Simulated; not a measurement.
Ge3N4:
```xyz
14
Lattice="8.1295 0.0000 0.0000 -4.0647 7.0403 0.0000 0.0000 0.0000 3.1141" Properties=species:S:1:pos:R:3 pbc="T T T"
Ge     5.7834     1.6569     2.3356
Ge    -1.7187     5.3834     0.7785
Ge     1.4568     5.8371     0.7785
Ge     2.6079     1.2033     2.3356
Ge     3.8028     4.1802     2.3356
Ge     0.2619     2.8602     0.7785
N      4.0647     2.3468     2.3356
N      0.0000     4.6935     0.7785
N      1.4900     6.8468     2.3356
N      2.5748     0.1936     0.7785
N      2.9450     4.7137     0.7785
N      1.1198     2.3266     2.3356
N     -2.6097     4.9073     2.3356
N      6.6745     2.1330     0.7785
```

Relaxed with PBE (plane waves, PAW). Indices refer to the conventional cell of P6_3/m, a = 8.129 Å, b = 8.129 Å, c = 3.114 Å, α = 90.00°, β = 90.00°, γ = 120.00°.

Problem. Simulate the powder diffraction pattern (Mo Kα, λ = 0.71073 Å; lines above 1 %) up to 2θ = 45°.

Solution. Simulated powder pattern, Mo Kα, λ = 0.71073 Å (kinematic, ideal powder, no thermal factors, no anomalous dispersion; the 30 strongest lines at most, above 1 %, up to 2θ = 45°):

```
2θ (°)  d (Å)  I/Imax (%)                    hkl
------  -----  ----------  ---------------------
5.79    7.040          17             (1 0 -1 0)
10.03   4.065          21             (1 1 -2 0)
11.59   3.520          55             (2 0 -2 0)
14.34   2.848          76             (1 0 -1 1)
15.35   2.661         100  (2 1 -3 0)+(1 2 -3 0)
17.53   2.332          63             (2 0 -2 1)
20.14   2.032         7.6             (2 2 -4 0)
20.97   1.953         9.7  (1 3 -4 0)+(3 1 -4 0)
21.86   1.874          49             (3 0 -3 1)
24.10   1.702         7.4             (2 2 -4 1)
24.81   1.654          14  (1 3 -4 1)+(3 1 -4 1)
25.42   1.615          15  (2 3 -5 0)+(3 2 -5 0)
26.39   1.557          15                 (0002)
26.75   1.536          14  (1 4 -5 0)+(4 1 -5 0)
28.70   1.434          46  (2 3 -5 1)+(3 2 -5 1)
28.90   1.424         8.3             (2 0 -2 2)
29.24   1.408         8.5             (5 0 -5 0)
29.89   1.378          26  (4 1 -5 1)+(1 4 -5 1)
30.41   1.355         5.2             (3 3 -6 0)
30.67   1.344          28  (2 1 -3 2)+(1 2 -3 2)
33.77   1.224         5.2  (2 4 -6 1)+(4 2 -6 1)
35.31   1.172         9.9  (5 1 -6 1)+(1 5 -6 1)
35.76   1.157         5.8  (4 3 -7 0)+(3 4 -7 0)
36.96   1.121         8.5  (2 3 -5 2)+(3 2 -5 2)
37.93   1.094         8.4  (1 4 -5 2)+(4 1 -5 2)
39.79   1.044         6.0             (5 0 -5 2)
40.99   1.015          12  (1 6 -7 1)+(6 1 -7 1)
43.17   0.966         6.1             (4 4 -8 1)
44.80   0.933         5.2  (7 1 -8 0)+(1 7 -8 0)
44.99   0.929         4.9  (4 3 -7 2)+(3 4 -7 2)
```

The cell was relaxed with PBE under the symmetry of its start.

Potentials: the later of the program's two PAW sets.
